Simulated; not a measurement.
ZnO (rock salt, Fm-3m), the unnamed program at the PBE level (PAW), all energies at zero smearing, with the estimated change up to a 700 eV cutoff added, with one set of potentials and settings (totals compare only within such a set). Cell of 2 atoms (1 Zn, 1 O): -3886.552 eV.

```tsv
element	reference phase	E (eV/atom)
Zn	C2/m, 3 atoms in the cell	-3319.0295
O	C2/m, 4 atoms in the cell, spin-polarised	-565.0000
```

Formation energy per atom, worked out: (-3886.552 − 1×(-3319.0295) − 1×(-565.0000))/2 = -1.261 eV/atom (-122 kJ per mol of atoms), at 0 K, without zero-point energy or fitted corrections.

This is a known high-pressure phase of the composition, computed here at zero pressure and temperature. Symmetry was held in the PBE relaxation; phonons on a q-mesh show no instability. The references are the lowest solids computed at this level, not always the standard phases (solids in place of the gases).

Potentials: the later of the program's two PAW sets.
